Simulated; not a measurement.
Input file for the program:

Input:
```yaml
crystal:
  lattice:
    - [-3.1371065075, 3.1371065075, 2.7030123655]
    - [3.1371065075, -3.1371065075, 2.7030123655]
    - [3.1371065075, 3.1371065075, -2.7030123655]
  atoms:
    - { symbol: Co, position: [0.25, 0.25, 0.0] }
    - { symbol: Co, position: [0.75, 0.75, 0.0] }
    - { symbol: Sn, position: [0.1661711878, 0.3338288122, 0.5] }
    - { symbol: Sn, position: [0.8338288122, 0.6661711878, 0.5] }
    - { symbol: Sn, position: [0.3338288122, 0.8338288122, 0.1676576244] }
    - { symbol: Sn, position: [0.6661711878, 0.1661711878, 0.8323423756] }
kpoints:
  mp_grid: { grid: [10, 10, 10] }
  band_path:
    path:
      - [[0.0, 0.0, 0.0], [0.0, 0.0, 0.5], [-0.5, 0.5, 0.5], [0.0, 0.0, 0.0], [0.4355998182, 0.4355998182, -0.4355998182]]  # Γ-X-M-Γ-Z
      - [[-0.4355998182, 0.5644001818, 0.4355998182], [-0.5, 0.5, 0.5]]  # Z_0-M
      - [[0.0, 0.0, 0.5], [0.25, 0.25, 0.25], [0.0, 0.5, 0.0], [0.0, 0.0, 0.0]]  # X-P-N-Γ
    npoints: 14
basis: { xc_grid: 2 }
hamiltonian:
  xc: pbesol
  pseudopotentials: { kind: paw }
scf:
  n_extra_bands: 12
  convergence: { dr2_threshold: 0.0000000001 }
  occupations: { method: gaussian, width: 0.1 }
checkpoint: { write: metal.run }
output:
  forces: true
  stress: true
  eigenvalues: true
  cutoff_correction: 700 eV
  dos:
    e_range: [-15.0, 12.0]
    de: 0.05
    nscf_kmesh: { grid: [15, 15, 15] }
    projected: { site_lists: { cell: [Co, Sn] } }
```

Output (shortened):

```
Pseudopotential: Co, paw, valence charge 17
Pseudopotential: Sn, paw, valence charge 14
Functional definition: PBEsol
Crystal: 6 atoms, lattice volume = 106.406 Å³
Basis set: ecut = 420 eV, 2073 PW (Γ), exchange–correlation on 72×72×72 points (8 copies of the dense FFT grid, shifted against one another)
Bands: 57, of which v1, the nominal top of the filled ones, is band 45 counted from 1 (44 counted from 0)
Symmetry: 16 space group operations
Space group: I4/mcm (ITA 140), of the structure as read, at distance tolerance 4.7e-5 Å
k-points: 102 of 1000
SCF iter   1: F=—  HF=-33985.849407 eV  |F-HF|=—  |Δ(HF+E_count)|=         —  Δρ=9.45e-3  dr2=4.77e-2  ethr=1.77e-3  ⟨swp⟩=6.7  Hψ=23436  notcnv=0  defer=114
preconditioner: auto → Kerker (q_TF=auto, 2.653 Å⁻¹)
SCF iter   2: F=—  HF=-33985.842419 eV  |F-HF|=—  |Δ(HF+E_count)|=   6.99e-3  Δρ=3.29e-3  dr2=5.41e-3  ethr=5.30e-5  ⟨swp⟩=2.6  Hψ=9339  notcnv=0  defer=140
SCF iter   3: F=—  HF=-33985.841905 eV  |F-HF|=—  |Δ(HF+E_count)|=   5.15e-4  Δρ=5.98e-4  dr2=2.17e-4  ethr=6.02e-6  ⟨swp⟩=3.0  Hψ=10229  notcnv=0  defer=140
SCF iter   4: F=—  HF=-33985.841873 eV  |F-HF|=—  |Δ(HF+E_count)|=   3.16e-5  Δρ=1.14e-4  dr2=2.31e-5  ethr=2.41e-7  ⟨swp⟩=2.5  Hψ=6911  notcnv=0  defer=140
SCF iter   5: F=—  HF=-33985.841871 eV  |F-HF|=—  |Δ(HF+E_count)|=   1.73e-6  Δρ=8.86e-5  dr2=1.09e-5  ethr=2.56e-8  ⟨swp⟩=2.7  Hψ=9097  notcnv=0  defer=140
SCF iter   6: F=—  HF=-33985.841868 eV  |F-HF|=—  |Δ(HF+E_count)|=   3.05e-6  Δρ=2.02e-5  dr2=2.20e-7  ethr=1.21e-8  ⟨swp⟩=1.7  Hψ=6279  notcnv=0  defer=140
SCF iter   7: F=—  HF=-33985.841872 eV  |F-HF|=—  |Δ(HF+E_count)|=   3.76e-6  Δρ=5.23e-6  dr2=2.06e-8  ethr=2.44e-10  ⟨swp⟩=2.0  Hψ=8927  notcnv=0  defer=140
SCF iter   8: F=—  HF=-33985.841872 eV  |F-HF|=—  |Δ(HF+E_count)|=   4.60e-9  Δρ=3.58e-6  dr2=9.16e-9  ethr=2.29e-11  ⟨swp⟩=2.0  Hψ=9416  notcnv=0  defer=140
SCF iter  10: F=-33985.841872 eV  HF=-33985.841872 eV  |F-HF|=1.46e-11  |Δ(HF+E_count)|=  3.64e-11  Δρ=1.32e-7  dr2=1.16e-11  ethr=1.00e-12  ⟨swp⟩=10.3  Hψ=25570  notcnv=0
SCF 1 converged in 10 iterations: F = -33985.841872 eV  dr2 = 1.16e-11
NSCF: frozen V_eff on 115 k-points
NSCF: frozen V_eff on 288 k-points
SCF converged after 10 iterations
Free energy (F): -33985.841872 eV
Harris-Foulkes:  -33985.841872 eV  (|F-HF|=1.46e-11)
Internal energy: -33985.829044 eV  (E = F + TS)
E sigma→0 (E₀):  -33985.835458 eV
Entropy (-TS):   -0.012828 eV (-2.138 meV/atom)
Estimated correction to a cutoff of 700 eV: -0.013004 eV
Fermi energy:    15.397547 eV
--- Per-component energies (eV) ---
  E_band       = -656.557473
  E_kinetic    = 1668.822374
  E_local      = -9752.097139  (includes V_loc(G=0)·N_el)
  E_nonlocal   = 803.146602
  E_hartree    = 4921.788470
  E_xc         = -1834.909607
  E_vxc        = -800.669539  (∫ρ·V_xc dr)
  E_paw        = -19241.252221  (= ΣΔE_a)
  E_vpaw       = -2419.336814  (= ΣTr[D̂ρ^β])
  E_aug_tail   = 0.000092  (compensation charges beyond the density's cutoff)
  E_ewald      = -10552.843814
  E_core_change = 1.516198  (= ΣΔE_core)
  E_smearing   = -0.012828  (= −TS)
  E_closure    = 0.000000  (closes the sum)
  Σ components = -33985.841872   (vs F -33985.841872, Δ=0.00e0)
  [band-id]    e_kinetic+e_local+e_nonlocal+2·e_hartree+e_vxc+e_vpaw+e_augmentation_tail = -656.557482   (vs E_band -656.557473, Δ=-9.18e-6)
--- Forces (eV/Å), atoms counted from 1 ---
  atom   1  Co     0.00000000     0.00000000     0.00000000
  atom   2  Co     0.00000000     0.00000000     0.00000000
  atom   3  Sn     0.00014359    -0.00014359     0.00000000
  atom   4  Sn    -0.00014359     0.00014359     0.00000000
  atom   5  Sn     0.00014359     0.00014359     0.00000000
  atom   6  Sn    -0.00014359    -0.00014359     0.00000000
  max |Σ_I F_I| component: 4.86e-17 eV/Å
--- Stress (GPa, compression-positive) ---
        0.007424       0.000000       0.000000
        0.000000       0.007424       0.000000
        0.000000       0.000000       0.005382
  P = ⅓ Tr σ = 0.0067 GPa (0.067 kbar)
--- Band table (eV; the first three rows and the last of 102) ---
  k-point 0: bands = ["-78.7735", "-78.7671", "-42.2688", "-42.2367", "-42.2367", "-42.2296", "-42.2296", "-42.1938", "-6.1272", "-6.0996", "-6.0742", "-6.0715", "-6.0715", "-6.0699", "-6.0408", "-6.0354", "-6.0354", "-5.9863", "-5.9670", "-5.9136", …
  k-point 1: bands = ["-78.7735", "-78.7671", "-42.2688", "-42.2367", "-42.2367", "-42.2296", "-42.2296", "-42.1938", "-6.1327", "-6.0978", "-6.0956", "-6.0848", "-6.0681", "-6.0624", "-6.0357", "-6.0211", "-6.0200", "-5.9853", "-5.9679", "-5.9275", …
  k-point 2: bands = ["-78.7735", "-78.7671", "-42.2688", "-42.2368", "-42.2367", "-42.2296", "-42.2296", "-42.1938", "-6.1509", "-6.1068", "-6.1050", "-6.0842", "-6.0614", "-6.0605", "-6.0364", "-6.0158", "-6.0004", "-5.9670", "-5.9625", "-5.9471", …
  k-point 101: bands = ["-78.7735", "-78.7671", "-42.2690", "-42.2369", "-42.2369", "-42.2297", "-42.2297", "-42.1939", "-6.1637", "-6.1515", "-6.1439", "-6.0929", "-6.0316", "-6.0316", "-6.0195", "-6.0195", "-5.9825", "-5.9825", "-5.9756", "-5.9383", …
```

Cost: roughly 2.5 core-minutes on shared cores.

The workflow started from a Materials Project entry (that database holds measured and hypothetical structures alike); the Crystallography Open Database files this formula in space group No. 140, but the cells were not matched. Whether it is the stable phase at ambient conditions was not checked. The PBEsol relaxation kept the symmetry of its start; of distortions, only those at the zone centre were tested. The run is not spin-polarised. Scalar-relativistic: spin–orbit coupling is off unless named, which matters more the heavier the elements.

Potentials: the later of the program's two PAW sets.

The program is a plane-wave DFT code.
